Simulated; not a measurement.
hypothetical SiO$_{2}$ (space group P4_2/nmc)

```xyz
6
Lattice="2.8211 0.0000 0.0000 0.0000 2.8211 0.0000 0.0000 0.0000 8.6033" Properties=species:S:1:pos:R:3 pbc="T T T"
Si     0.0000     0.0000     0.0000
Si     1.4105     1.4105     4.3016
O      0.0000     1.4105     0.8539
O      0.0000     1.4105     5.1555
O      1.4105     0.0000     3.4478
O      1.4105     0.0000     7.7494
```

E(V) scan at fixed shape, V₀ the volume above. The atoms relax within the cell's symmetry.

Computed with PBEsol (plane waves to 420 eV, PAW, scalar-relativistic). k mesh 12×12×4 (Γ-centred), Fermi-Dirac smearing 0.05 eV. Energies are smeared free energies. Compression counts positive. With the shape held, the modulus is that of even scaling; a crystal free to change shape is softer. SiO2 was started from a P4_2/nmc prototype and relaxed into separate sheets of corner-sharing SiO4 tetrahedra, stacked along c; no dispersion correction was added, so the spacing of the sheets is uncertain. In this space group it isn't among the measured cells at hand, so it is a hypothetical phase, unless it forms under other conditions; the measured cells at hand have space group No. 92 or 136 or 152 or 180. SiO2 was relaxed with its symmetry unable to fall. ΔE is measured from the relaxed starting cell.

```json
[
 {"V (Å³/atom)": "9.586", "ΔE (meV/atom)": "100.5"},
 {"V (Å³/atom)": "10.042", "ΔE (meV/atom)": "52.5"},
 {"V (Å³/atom)": "10.499", "ΔE (meV/atom)": "21.8"},
 {"V (Å³/atom)": "10.955", "ΔE (meV/atom)": "5.1"},
 {"V (Å³/atom)": "11.412", "ΔE (meV/atom)": "0.0"},
 {"V (Å³/atom)": "11.868", "ΔE (meV/atom)": "4.5"},
 {"V (Å³/atom)": "12.325", "ΔE (meV/atom)": "withheld"},
 {"V (Å³/atom)": "12.781", "ΔE (meV/atom)": "36.5"},
 {"V (Å³/atom)": "13.237", "ΔE (meV/atom)": "61.7"}
]
```

### Question
Fit a third-order Birch-Murnaghan form (E₀, V₀, B₀, B₀′ free) to the given rows and predict ΔE at V = 12.325.

### Answer
Least squares on the 8 given rows: ΔE = E₀ + (9V₀B₀/16)·y²·[2 + (B₀′ − 4)y], y = (V₀/V)^(2/3) − 1, with V₀ = 11.409 Å³/atom, B₀ = 84.93 GPa (160.2 GPa = 1 eV/Å³; the term in eV is multiplied by 1000), B₀′ = 3.59, E₀ = -0.07 meV/atom; root-mean-square residual 0.09 meV/atom. At 12.325 the fit gives 17.2 meV/atom; the calculation gives 17.1 meV/atom, so the interpolation is off by 0.1 (+0.6 %). For the pressure the fit gives -5.7 GPa against the computed -5.7 GPa.

(Under strain, the slope of the energy per volume gives the stress and its curvature an elastic modulus.)
